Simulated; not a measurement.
Input:

Input:
```yaml
crystal:
  lattice:
    - [-2.011742, 2.011742, 4.481042]
    - [2.011742, -2.011742, 4.481042]
    - [2.011742, 2.011742, -4.481042]
  atoms:
    - { symbol: Al, position: [0.5, 0.5, 0.0] }
    - { symbol: Al, position: [0.75, 0.25, 0.5] }
    - { symbol: Al, position: [0.25, 0.75, 0.5] }
    - { symbol: Sc, position: [0.0, 0.0, 0.0] }
kpoints:
  mp_grid: { grid: [12, 12, 12] }
hamiltonian:
  xc: r2scan
  pseudopotentials: { kind: paw }
scf:
  occupations: { method: gaussian, width: 0.1 }
relax:
  f_tol: 0.02
  max_steps: 150
  cell: {}
output: { eigenvalues: true }
```

Output (shortened):

```
Pseudopotential: Al, paw, valence charge 3
Pseudopotential: Sc, paw, valence charge 11
Functional definition: r2SCAN
Crystal: 4 atoms, lattice volume = 72.541 Å³
Basis set: ecut = 500 eV, 1865 PW (Γ), exchange–correlation on 160×160×160 points (64 copies of the dense FFT grid, shifted against one another)
Bands: 14, of which v1, the nominal top of the filled ones, is band 10 counted from 1 (9 counted from 0)
Symmetry: 16 space group operations
Space group: I4/mmm (ITA 139), of the structure as read, at distance tolerance 4.2e-5 Å
k-points: 163 of 1728
SCF iter   1: F=—  HF=-3763.283528 eV  |F-HF|=—  |Δ(HF+E_count)|=         —  Δρ=9.10e-3  dr2=8.53e-2  dr2_τ=1.57e-2  ethr=1.77e-3  ⟨swp⟩=5.5  Hψ=13848  notcnv=0
preconditioner: auto → Kerker (q_TF=auto, 2.201 Å⁻¹)
SCF iter   2: F=—  HF=-3763.328322 eV  |F-HF|=—  |Δ(HF+E_count)|=   4.48e-2  Δρ=3.37e-3  dr2=1.09e-2  dr2_τ=7.12e-4  ethr=4.27e-4  ⟨swp⟩=2.8  Hψ=5762  notcnv=0  defer=20
SCF iter   3: F=—  HF=-3763.327288 eV  |F-HF|=—  |Δ(HF+E_count)|=   1.03e-3  Δρ=1.49e-3  dr2=1.86e-3  dr2_τ=5.99e-5  ethr=5.46e-5  ⟨swp⟩=2.3  Hψ=2960  notcnv=0  defer=20
SCF iter   4: F=—  HF=-3763.327246 eV  |F-HF|=—  |Δ(HF+E_count)|=   4.21e-5  Δρ=2.73e-4  dr2=7.00e-5  dr2_τ=9.81e-7  ethr=9.28e-6  ⟨swp⟩=2.1  Hψ=3420  notcnv=0  defer=20
SCF iter   5: F=—  HF=-3763.327245 eV  |F-HF|=—  |Δ(HF+E_count)|=   5.12e-7  Δρ=5.51e-5  dr2=2.13e-6  dr2_τ=1.09e-7  ethr=3.50e-7  ⟨swp⟩=2.7  Hψ=3668  notcnv=0  defer=20
SCF iter   6: F=—  HF=-3763.327246 eV  |F-HF|=—  |Δ(HF+E_count)|=   9.94e-7  Δρ=1.30e-5  dr2=1.64e-7  dr2_τ=1.44e-9  ethr=1.06e-8  ⟨swp⟩=2.0  Hψ=3205  notcnv=0  defer=20
SCF iter   7: F=-3763.327246 eV  HF=-3763.327246 eV  |F-HF|=7.31e-10  |Δ(HF+E_count)|=   1.31e-7  Δρ=2.83e-6  dr2=9.85e-9  dr2_τ=3.69e-10  ethr=5.00e-10  ⟨swp⟩=5.4  Hψ=9671  notcnv=0
SCF 1 converged in 7 iterations: F = -3763.327246 eV  dr2 = 9.85e-9
relax step   1: F+E_penalty+E_count = -3763.32724644 eV  Δ(F+E_penalty+E_count) = +0.000e0 eV  max|allowed force component| = 1.518e-18 eV/Å  Δτ_max = 0.0000 Å  P = -2.577 GPa  Ω = 72.541 Å³  (7 SCF iters, dr2 threshold 1.00e-7 eV, accepted)
Crystal: 4 atoms, lattice volume = 67.980 Å³
Basis set: ecut = 500 eV, 1711 PW (Γ), exchange–correlation on 160×160×160 points (64 copies of the dense FFT grid, shifted against one another)
iter 1 solved again at ethr=4.60e-5 eV; its pass at ethr=3.10e-3 eV (dr2=9.20e-3 eV) is discarded
SCF iter   1: F=—  HF=-3763.256536 eV  |F-HF|=—  |Δ(HF+E_count)|=         —  Δρ=2.46e-3  dr2=9.25e-3  dr2_τ=3.61e-2  ethr=4.60e-5  ⟨swp⟩=1.0  Hψ=17025  notcnv=0
preconditioner: auto → Kerker (q_TF=auto, 2.225 Å⁻¹)
SCF iter   2: F=—  HF=-3763.326069 eV  |F-HF|=—  |Δ(HF+E_count)|=   6.95e-2  Δρ=1.26e-3  dr2=1.39e-3  dr2_τ=7.02e-5  ethr=4.60e-5  ⟨swp⟩=2.0  Hψ=4563  notcnv=0
SCF iter   3: F=—  HF=-3763.325842 eV  |F-HF|=—  |Δ(HF+E_count)|=   2.28e-4  Δρ=5.66e-4  dr2=2.92e-4  dr2_τ=5.28e-6  ethr=6.96e-6  ⟨swp⟩=1.5  Hψ=2785  notcnv=0
SCF iter   4: F=—  HF=-3763.325774 eV  |F-HF|=—  |Δ(HF+E_count)|=   6.77e-5  Δρ=8.15e-5  dr2=5.16e-6  dr2_τ=1.49e-7  ethr=1.46e-6  ⟨swp⟩=2.4  Hψ=3144  notcnv=0
SCF iter   5: F=-3763.325773 eV  HF=-3763.325773 eV  |F-HF|=2.20e-8  |Δ(HF+E_count)|=   9.37e-7  Δρ=1.05e-5  dr2=6.20e-8  dr2_τ=3.84e-9  ethr=2.00e-9  ⟨swp⟩=2.9  Hψ=8940  notcnv=0
SCF 2 converged in 5 iterations: F = -3763.325773 eV  dr2 = 6.20e-8
relax step   2: F+E_penalty+E_count = -3763.32577320 eV  Δ(F+E_penalty+E_count) = +1.473e-3 eV  max|allowed force component| = 1.908e-17 eV/Å  Δτ_max = 0.0000 Å  P = +3.086 GPa  Ω = 67.980 Å³  energy of the carried Pulay correction = +1.013e-3 eV  (5 SCF …
Crystal: 4 atoms, lattice volume = 70.403 Å³
Basis set: ecut = 500 eV, 1785 PW (Γ), exchange–correlation on 160×160×160 points (64 copies of the dense FFT grid, shifted against one another)
iter 1 solved again at ethr=1.55e-5 eV; its pass at ethr=3.10e-3 eV (dr2=3.11e-3 eV) is discarded
SCF iter   1: F=—  HF=-3763.334399 eV  |F-HF|=—  |Δ(HF+E_count)|=         —  Δρ=1.36e-3  dr2=3.10e-3  dr2_τ=1.12e-2  ethr=1.55e-5  ⟨swp⟩=1.0  Hψ=16931  notcnv=0
preconditioner: auto → Kerker (q_TF=auto, 2.212 Å⁻¹)
SCF iter   2: F=—  HF=-3763.351094 eV  |F-HF|=—  |Δ(HF+E_count)|=   1.67e-2  Δρ=6.76e-4  dr2=4.15e-4  dr2_τ=2.01e-5  ethr=1.55e-5  ⟨swp⟩=2.0  Hψ=3916  notcnv=0
SCF iter   3: F=—  HF=-3763.351052 eV  |F-HF|=—  |Δ(HF+E_count)|=   4.15e-5  Δρ=3.22e-4  dr2=9.84e-5  dr2_τ=1.36e-6  ethr=2.08e-6  ⟨swp⟩=1.5  Hψ=2795  notcnv=0
SCF iter   4: F=—  HF=-3763.351033 eV  |F-HF|=—  |Δ(HF+E_count)|=   1.98e-5  Δρ=4.36e-5  dr2=1.60e-6  dr2_τ=6.01e-8  ethr=4.92e-7  ⟨swp⟩=2.4  Hψ=3204  notcnv=0
SCF iter   5: F=—  HF=-3763.351032 eV  |F-HF|=—  |Δ(HF+E_count)|=   1.12e-6  Δρ=6.85e-6  dr2=3.51e-8  dr2_τ=1.66e-9  ethr=7.99e-9  ⟨swp⟩=2.0  Hψ=3231  notcnv=0
SCF iter   6: F=—  HF=-3763.351032 eV  |F-HF|=—  |Δ(HF+E_count)|=   1.78e-8  Δρ=2.65e-6  dr2=5.18e-9  dr2_τ=3.36e-10  ethr=1.75e-10  ⟨swp⟩=2.0  Hψ=3749  notcnv=0
SCF iter   7: F=—  HF=-3763.351032 eV  |F-HF|=—  |Δ(HF+E_count)|=   1.64e-9  Δρ=5.45e-7  dr2=2.51e-10  dr2_τ=8.83e-12  ethr=2.59e-11  ⟨swp⟩=2.2  Hψ=3492  notcnv=0
SCF iter   8: F=-3763.351032 eV  HF=-3763.351032 eV  |F-HF|=2.27e-12  |Δ(HF+E_count)|=  6.50e-11  Δρ=1.22e-7  dr2=7.87e-12  dr2_τ=7.06e-13  ethr=1.00e-12  ⟨swp⟩=4.0  Hψ=7253  notcnv=0
SCF 3 converged in 8 iterations: F = -3763.351032 eV  dr2 = 7.87e-12
relax step   3: F+E_penalty+E_count = -3763.35103163 eV  Δ(F+E_penalty+E_count) = -2.379e-2 eV  max|allowed force component| = 4.337e-19 eV/Å  Δτ_max = 0.0000 Å  P = -0.169 GPa  Ω = 70.403 Å³  energy of the carried Pulay correction = +4.671e-4 eV  (8 SCF iters, accepted)
Crystal: 4 atoms, lattice volume = 70.267 Å³
Basis set: ecut = 500 eV, 1783 PW (Γ), exchange–correlation on 160×160×160 points (64 copies of the dense FFT grid, shifted against one another)
iter 1 solved again at ethr=4.00e-8 eV; its pass at ethr=3.10e-3 eV (dr2=8.00e-6 eV) is discarded
SCF iter   1: F=—  HF=-3763.351109 eV  |F-HF|=—  |Δ(HF+E_count)|=         —  Δρ=7.98e-5  dr2=8.96e-6  dr2_τ=3.75e-5  ethr=4.00e-8  ⟨swp⟩=2.0  Hψ=15204  notcnv=0
preconditioner: auto → Kerker (q_TF=auto, 2.213 Å⁻¹)
SCF iter   2: F=—  HF=-3763.351172 eV  |F-HF|=—  |Δ(HF+E_count)|=   6.31e-5  Δρ=4.20e-5  dr2=1.39e-6  dr2_τ=6.27e-8  ethr=4.00e-8  ⟨swp⟩=2.0  Hψ=3923  notcnv=0
SCF iter   3: F=—  HF=-3763.351172 eV  |F-HF|=—  |Δ(HF+E_count)|=   6.29e-8  Δρ=1.91e-5  dr2=3.19e-7  dr2_τ=5.13e-9  ethr=6.97e-9  ⟨swp⟩=1.2  Hψ=2548  notcnv=0
SCF iter   4: F=-3763.351172 eV  HF=-3763.351172 eV  |F-HF|=1.17e-9  |Δ(HF+E_count)|=   4.54e-8  Δρ=2.45e-6  dr2=4.73e-9  dr2_τ=1.76e-10  ethr=9.89e-10  ⟨swp⟩=4.0  Hψ=7029  notcnv=0
SCF 4 converged in 4 iterations: F = -3763.351172 eV  dr2 = 4.73e-9
relax step   4: F+E_penalty+E_count = -3763.35117170 eV  Δ(F+E_penalty+E_count) = -1.401e-4 eV  max|allowed force component| = 1.735e-18 eV/Å  Δτ_max = 0.0000 Å  P = -0.005 GPa  Ω = 70.267 Å³  energy of the carried Pulay correction = +4.974e-4 eV  (4 SCF …
Crystal: 4 atoms, lattice volume = 70.267 Å³
iter 1 solved again at ethr=1.11e-8 eV; its pass at ethr=3.10e-3 eV (dr2=2.21e-6 eV) is discarded
SCF iter   1: F=—  HF=-3763.350689 eV  |F-HF|=—  |Δ(HF+E_count)|=         —  Δρ=5.76e-5  dr2=2.53e-7  dr2_τ=2.64e-6  ethr=1.11e-8  ⟨swp⟩=3.1  Hψ=20487  notcnv=0
preconditioner: auto → Kerker (q_TF=auto, 2.213 Å⁻¹)
SCF iter   2: F=—  HF=-3763.350690 eV  |F-HF|=—  |Δ(HF+E_count)|=   6.08e-7  Δρ=3.02e-5  dr2=7.05e-8  dr2_τ=1.10e-7  ethr=1.26e-9  ⟨swp⟩=3.0  Hψ=4056  notcnv=0
SCF iter   3: F=—  HF=-3763.350690 eV  |F-HF|=—  |Δ(HF+E_count)|=   1.40e-7  Δρ=1.55e-6  dr2=7.02e-10  dr2_τ=4.48e-10  ethr=3.52e-10  ⟨swp⟩=2.9  Hψ=4110  notcnv=0
SCF iter   4: F=—  HF=-3763.350690 eV  |F-HF|=—  |Δ(HF+E_count)|=  7.07e-10  Δρ=3.16e-7  dr2=6.62e-11  dr2_τ=9.11e-12  ethr=1.00e-12  ⟨swp⟩=4.5  Hψ=8815  notcnv=0
SCF iter   5: F=-3763.350690 eV  HF=-3763.350690 eV  |F-HF|=1.82e-12  |Δ(HF+E_count)|=  3.37e-11  Δρ=7.38e-8  dr2=5.22e-12  dr2_τ=6.85e-13  ethr=1.00e-12  ⟨swp⟩=4.0  Hψ=7173  notcnv=0
SCF 5 converged in 5 iterations: F = -3763.350690 eV  dr2 = 5.22e-12
relax step   5: F+E_penalty+E_count = -3763.35069018 eV  Δ(F+E_penalty+E_count) = +4.815e-4 eV  max|allowed force component| = 1.301e-18 eV/Å  Δτ_max = 0.0000 Å  P = -0.007 GPa  Ω = 70.267 Å³  stress off target by 1.29e-2 GPa  SCF on the basis re-selected at …
basis re-selected at this cell: Δ(F+E_penalty+E_count) = +4.815e-4 eV, ΔP = -0.002 GPa vs the last step
the relaxation is at rest under the 16 symmetry operations that the run kept from its start: a minimum is not shown …
SCF converged after 5 iterations
Stability not checked: this state was not tested for a lower state beside it, because too few of the mixer's solves of this state at the end of the SCF gave a …
Free energy (F): -3763.350690 eV
Harris-Foulkes:  -3763.350690 eV  (|F-HF|=1.82e-12)
Internal energy: -3763.341645 eV  (E = F + TS)
E sigma→0 (E₀):  -3763.346168 eV
Entropy (-TS):   -0.009045 eV (-2.261 meV/atom)
Fermi energy:    8.587091 eV
--- Per-component energies (eV) ---
  E_band       = -145.454438
  E_kinetic    = 331.925289
  E_local      = -1009.915006  (includes V_loc(G=0)·N_el)
  E_nonlocal   = 111.437991
  E_hartree    = 388.433164
  E_xc         = -211.199493
  E_vxc        = -236.011705  (∫ρ·V_xc dr)
  E_paw        = -2383.958897  (= ΣΔE_a)
  E_vpaw       = -132.588106  (= ΣTr[D̂ρ^β])
  E_aug_tail   = 0.000003  (compensation charges beyond the density's cutoff)
  E_vtau       = 12.830817  (kinetic-family band-sum trace: ∫τ·v_τ [+ j·A + Jᵃ·Aᵃ] dr)
  E_ewald      = -989.645880
  E_core_change = -0.418816  (= ΣΔE_core)
  E_smearing   = -0.009045  (= −TS)
  E_closure    =  0.000000  (closes the sum)
  Σ components = -3763.350690   (vs F -3763.350690, Δ=0.00e0)
  [band-id]    e_kinetic+e_local+e_nonlocal+2·e_hartree+e_vxc+e_vpaw+e_augmentation_tail+e_vtau = -145.454390   (vs E_band -145.454438, Δ=4.89e-5)
--- Forces (eV/Å), atoms counted from 1 ---
  atom   1  Al     0.00000000     0.00000000     0.00000000
  atom   2  Al     0.00000000     0.00000000     0.00000000
  atom   3  Al     0.00000000     0.00000000     0.00000000
  atom   4  Sc     0.00000000     0.00000000     0.00000000
  max |Σ_I F_I| component: 1.73e-18 eV/Å
--- Stress (GPa, compression-positive) ---
       -0.003744       0.000000       0.000000
        0.000000      -0.003744       0.000000
        0.000000       0.000000      -0.012948
  P = ⅓ Tr σ = -0.0068 GPa (-0.068 kbar)
--- Band table (eV; the first three rows and the last of 163) ---
  k-point 0: bands = ["-42.3561", "-20.0690", "-20.0518", "-20.0518", "-1.5085", "5.9831", "6.0930", "7.4707", "7.4707", "7.6049", "10.1987", "10.1987", "10.4613", "10.4837"]
  k-point 1: bands = ["-42.3559", "-20.0687", "-20.0545", "-20.0541", "-1.3671", "5.9949", "6.0978", "6.9546", "7.3557", "7.4313", "9.2040", "10.5502", "10.9971", "11.0611"]
  k-point 2: bands = ["-42.3552", "-20.0677", "-20.0617", "-20.0602", "-0.9481", "5.7231", "6.0522", "6.3814", "6.8774", "7.4139", "7.9946", "11.2415", "11.2503", "11.3152"]
  k-point 162: bands = ["-42.3560", "-20.0755", "-20.0525", "-20.0525", "0.1283", "1.0785", "6.7507", "7.4541", "7.4541", "8.8211", "10.2202", "10.2202", "10.6882", "12.4059"]
--- Relaxed structure (4 steps of the walk, 3 accepted, 1 SCFs on fresh bases) ---
  F+E_penalty+E_count = -3763.35069018 eV   max|allowed force component| = 1.301e-18 eV/Å   (the final SCF, on the basis selected at the relaxed cell)
  cell:  # Å, volume = 70.2666 Å³
    - [-2.001618923706269, 2.001618923706269, 4.384564340167646]
    - [2.001618923706269, -2.001618923706269, 4.384564340167646]
    - [2.001618923706269, 2.001618923706269, -4.384564340167646]
  atoms:
    - { symbol: Al, position: [0.49999999999999994, 0.49999999999999994, 0.0] }
    - { symbol: Al, position: [0.75, 0.24999999999999997, 0.5] }
    - { symbol: Al, position: [0.24999999999999997, 0.75, 0.5] }
    - { symbol: Sc, position: [0.0, 0.0, 0.0] }
```

Cost: about 50 core-seconds (a rough figure) on shared cores.

A made-up cell: these elements were put on the sites of a structure type; the Crystallography Open Database copy checked does not list it. Its standing as an ambient phase is unchecked. Symmetry was held in the r²SCAN relaxation; its stability against distortions is not shown here. No spin polarisation was allowed.

Potentials: the later of the program's two PAW sets.

The program is a plane-wave DFT code.
